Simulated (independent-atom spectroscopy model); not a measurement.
**X-ray reflectivity of Au / W / Si**

Calculated: specular X-ray reflectivity by Parratt recursion with Névot-Croce roughness and Henke factors; no beam divergence or background; θ is the grazing angle of incidence, not 2θ. Photon energy 6930.3 eV; layers from the top.

```
layer  density (g/cm³)  thickness (nm)  roughness of its top (nm)
   Au            17.97            3.86                       0.67
    W            18.32            5.84                       0.67
   Si             2.33       substrate                       0.68
```

(θ (°), log₁₀ R): (0.100, -0.02), (0.150, -0.03), (0.200, -0.04), (0.250, -0.05), (0.300, -0.07), (0.350, -0.08), (0.400, -0.10), (0.450, -0.13), (0.500, -0.16), (0.550, -0.22), (0.600, -0.30), (0.650, -0.46), (0.700, -0.73), (0.750, -1.21), (0.800, -2.00), (0.850, -2.00), (0.900, -1.66), (0.950, -1.57), (1.000, -1.62), (1.050, -1.79), (1.100, -2.07), (1.150, -2.51), (1.200, -3.20), (1.250, -3.39), (1.300, -2.92), (1.350, -2.70), (1.400, -2.63), (1.450, -2.67), (1.500, -2.80), (1.550, -3.03), (1.600, -3.38), (1.650, -3.94), (1.700, -4.77), (1.750, -4.30), (1.800, -3.88), (1.850, -3.71), (1.900, -3.67), (1.950, -3.73), (2.000, -3.87), (2.050, -4.11), (2.100, -4.47), (2.150, -5.04), (2.200, -5.79), (2.250, -5.29), (2.300, -4.90), (2.350, -4.74), (2.400, -4.70), (2.450, -4.76), (2.500, -4.89), (2.550, -5.11)

The reflectivity stays below one half from 0.6° on. Away from its ends the grid shows 4 minima deeper than 0.02 in log₁₀ R, and log₁₀ R is -5.1 at 2.55°.
